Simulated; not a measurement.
MgBr₂:
```cif
data_Br2Mg
_chemical_formula_sum 'Mg1 Br2'
_space_group_name_H-M_alt 'P-3m1'
_space_group_IT_number 164
_space_group_name_Hall '-P 3 2"'
_cell_length_a 3.88319
_cell_length_b 3.88319
_cell_length_c 7.27236
_cell_angle_alpha 90.000
_cell_angle_beta 90.000
_cell_angle_gamma 120.000
loop_
_atom_site_label
_atom_site_type_symbol
_atom_site_symmetry_multiplicity
_atom_site_Wyckoff_symbol
_atom_site_fract_x
_atom_site_fract_y
_atom_site_fract_z
_atom_site_occupancy
Mg1 Mg 1 a 0.00000 0.00000 0.00000 1
Br1 Br 2 d 0.33333 0.66667 0.20723 1
```

This is the PBE-relaxed structure.

Task: All from DFT-PBE with PAW potentials, unless another level is named. Predict the band gap.

Result: 4.47 eV (direct).

Task: And the formation energy from the elements (no fitted shifts)?

Result: -1.51 eV/atom.

Task: Give the valence-band maximum.

Result: at Γ.

The first step of the workflow began from a Materials Project structure, measured or hypothetical; the Crystallography Open Database files this formula in space group No. 164, but the cells were not matched. Whether it is the stable phase at ambient conditions was not checked. Symmetry was held in the PBE relaxation; whether a distortion lowers the energy is not shown. The volume lies over 15 % above that of the usual cell of this phase: another minimum, or an error of the functional. A crystal of weakly bound layers computed without a dispersion correction: the cell and the soft elastic constants depend strongly on that. The references are the lowest solids computed at this level, not always the standard phases. Spin–orbit coupling is left out wherever it is not named.

Potentials: the later of the program's two PAW sets.
